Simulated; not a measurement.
Cs₂CaBr₄ in space group I4/mmm (No. 139; Cs on 4e, Ca on 2a, Br on 4e, Br on 4c) under volume change, HSE06 in a plane-wave PAW code, shape and atoms relaxed at each volume.

```tsv
V (Å³/atom)	E − E(relaxed) (meV/atom)	P (GPa)	gap on the k-mesh (eV)
39.823	7.9	1.06	5.67
41.094	…	…	…
42.365	0.0	0.00	5.48
43.636	1.6	-0.40	5.40
44.907	…	…	…
```

**Question.** Some entries are withheld; supply them.

**Answer.** 
- 41.094, E − E(relaxed) (meV/atom): 1.8
- 41.094, P (GPa): 0.48
- 41.094, gap on the k-mesh (eV): 5.57
- 44.907, E − E(relaxed) (meV/atom): 6.1
- 44.907, P (GPa): -0.72
- 44.907, gap on the k-mesh (eV): 5.31

**Question.** What does a third-order Birch–Murnaghan fit give for V₀, B₀ and B′?

**Answer.** V₀ = 42.36 Å³/atom, B₀ = 14.6 GPa, B′ = 5.5.

**Question.** How does the gap respond to pressure near equilibrium?

**Answer.** dE_g/d ln V ≈ -3.0 eV, so dE_g/dP = −(dE_g/d ln V)/B₀ ≈ 200 meV/GPa (for the gap sampled on this mesh).

The workflow started from a Materials Project entry (that database holds measured and hypothetical structures alike); the Crystallography Open Database copy checked does not list it. Its standing as an ambient phase is unchecked. The HSE06 relaxation kept the symmetry of its start; whether a distortion lowers the energy is not shown. Scalar-relativistic: spin–orbit coupling is off unless named, which matters more the heavier the elements.

Potentials: the later of the program's two PAW sets.
